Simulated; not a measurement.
NbN:
```yaml
crystal:
  lattice:
    - [2.98347, 0.00000, 0.00000]
    - [-1.49174, 2.58376, 0.00000]
    - [0.00000, 0.00000, 5.56824]
  atoms:
    - { symbol: Nb, position: [0.66667, 0.33333, 0.75000] }
    - { symbol: Nb, position: [0.33333, 0.66667, 0.25000] }
    - { symbol: N, position: [0.00000, 0.00000, 0.50000] }
    - { symbol: N, position: [0.00000, 0.00000, 0.00000] }
```

Relaxed with PBE. Special points in fractions of this cell's reciprocal vectors: Γ (0.000, 0.000, 0.000); M (0.500, 0.000, 0.000); K (0.333, 0.333, 0.000); A (0.000, 0.000, 0.500); L (0.500, 0.000, 0.500); H (0.333, 0.333, 0.500).

### Question
List the band energies nearest the Fermi level at these points for PBE with spin–orbit coupling in a plane-wave PAW code.

### Answer
In eV from the Fermi level; about four levels below and three above (degenerate sets whole), none deeper than 8.9 eV; points with the same levels are listed once.

```tsv
k	below	above
Γ	-1.09 -1.09 -0.95 -0.95	0.31 0.31 0.39 0.39
M	-3.59 -3.59 -3.46 -3.46	0.58 0.58 1.35 1.35
K	-0.82 -0.82 -0.75 -0.75	1.90 1.90 2.09 2.09 2.09 2.09
A	-0.03 -0.03 -0.03 -0.03	0.63 0.63 0.63 0.63
L	-1.30 -1.30 -1.30 -1.30	2.83 2.83 2.83 2.83
H	-0.67 -0.67 -0.58 -0.58	1.69 1.69 1.69 1.69
```

Space group P6_3/mmc (NiAs type). The workflow started from a Materials Project entry (that database holds measured and hypothetical structures alike); the Crystallography Open Database files this formula in space group No. 194, but the cells were not matched. It is not the phase usual at ambient conditions (space group No. 225). Symmetry was held in the PBE relaxation; of distortions, only those at the zone centre were tested. No spin polarisation was allowed.

Potentials: the later of the program's two PAW sets.
